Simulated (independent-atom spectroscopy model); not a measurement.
**X-ray reflectivity of La₂O₃ / Si₃N₄ / GaP / Sn / Si**

Calculated: specular X-ray reflectivity by Parratt recursion with Névot-Croce roughness and Henke factors; no beam divergence or background; θ is the grazing angle of incidence, not 2θ. Photon energy 17479.3 eV; layers from the top.

```
layer  density (g/cm³)  thickness (nm)  roughness of its top (nm)
La₂O₃             5.83            9.65                       0.19
Si₃N₄             2.98            5.83                       0.24
  GaP             3.82            19.1                       0.79
   Sn             6.64            11.7                        0.2
   Si             2.33       substrate                       0.29
```

(θ (°), log₁₀ R): (0.060, -0.01), (0.070, -0.02), (0.080, -0.02), (0.090, -0.03), (0.100, -0.03), (0.110, -0.04), (0.120, -0.06), (0.130, -0.22), (0.140, -0.17), (0.150, -0.25), (0.160, -1.50), (0.170, -0.33), (0.180, -0.44), (0.190, -1.23), (0.200, -1.27), (0.210, -1.02), (0.220, -1.42), (0.230, -2.10), (0.240, -1.98), (0.250, -2.62), (0.260, -2.55), (0.270, -1.82), (0.280, -1.89), (0.290, -2.86), (0.300, -2.42), (0.310, -1.80), (0.320, -1.78), (0.330, -2.20), (0.340, -3.03), (0.350, -2.38), (0.360, -2.21), (0.370, -2.44), (0.380, -2.76), (0.390, -2.60), (0.400, -2.61), (0.410, -3.14), (0.420, -3.73), (0.430, -2.81), (0.440, -2.68), (0.450, -3.07), (0.460, -4.01), (0.470, -3.01), (0.480, -2.76), (0.490, -2.98), (0.500, -3.84), (0.510, -3.44), (0.520, -2.97), (0.530, -2.97), (0.540, -3.21), (0.550, -3.22), (0.560, -3.06), (0.570, -3.15), (0.580, -3.70), (0.590, -3.93), (0.600, -3.29), (0.610, -3.17), (0.620, -3.48), (0.630, -4.64), (0.640, -3.88), (0.650, -3.47)

The reflectivity stays below one half from 0.16° on. Away from its ends the grid shows 14 minima deeper than 0.02 in log₁₀ R, and log₁₀ R is -3.5 at 0.65°.
